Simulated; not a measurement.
Here is an unrelaxed guess for TaRu.

```xyz
2
Lattice="-1.8845 1.8845 2.3052 1.8845 -1.8845 2.3052 1.8845 1.8845 -2.3052" Properties=species:S:1:pos:R:3 pbc="T T T"
Ta    0.0000    0.0000    0.0000
Ru    0.0000    0.0000    2.3052
```

Level of theory: DFT PBE, scalar-relativistic, plane waves, PAW. Plane waves to 420 eV, a k mesh through Γ of 6×6×6 on the computed 2-atom cell and Gaussian smearing (0.10 eV); no spin polarisation.

The zero of energy is the elements' standard structures at the same level; no fitted shifts are applied.

Question: Estimate its pressure, forces and energy as it stands.

Answer: The pressure is 25.6 GPa (the mean over three directions, positive in compression), the largest force is 0.00 eV/Å (symmetry fixes the atoms), and the energy is +0.68 eV/atom against the elements. The shortest distance is 2.31 Å.

Question: How much does it gain on relaxing, and where does it end?

Answer: Relaxing gains about 0.33 eV/atom (the start's value is from the coarse mesh, so the gain is rough) in 10 ionic steps and ends at +0.34 eV/atom on the finer mesh. The symmetry goes from I4/mmm (No. 139) to Fm-3m (No. 225). The end has the rock salt type. The volume per atom grows by 7.8 %, from 16.4 to 17.7 Å³. The shortest distance goes from 2.31 Å (Ta–Ru) to 2.60 Å (Ta–Ru). Conventional cell: a = 5.207 Å. Ta has 6 Ru at 2.60 Å and 12 Ta at 3.68 Å; around Ru lie 6 Ta at 2.60 Å.

The last run used an 18×18×18 mesh for its 2-atom cell and Gaussian smearing of 0.10 eV. Spin–orbit coupling, which can matter for Ta, is left out. The relaxation can't lower the symmetry of the start. A structure relaxed within its symmetry needn't be a true minimum. Another cell of TaRu relaxed alike, in P4/mmm (a Materials Project cell), lies 0.65 eV/atom lower, so this cell isn't the stable form at this level.

Wall time of the runs with 2 atoms in the input, where recorded: PBE single point (2 runs), 1.2 to 3 s each; PBE cell relaxation (3 runs), 11 s to 8.3 min each. They ran on one thread of Intel Xeon at 2.7 GHz. Launch command: `dft run input.yaml --threads 1 --pin off --max-ram 2560MiB --backend cpu --events-out ev --progress --plain --runs-dir out`. This isn't a like-for-like benchmark. The hosts were shared, so the times are rough. The program was a development build.
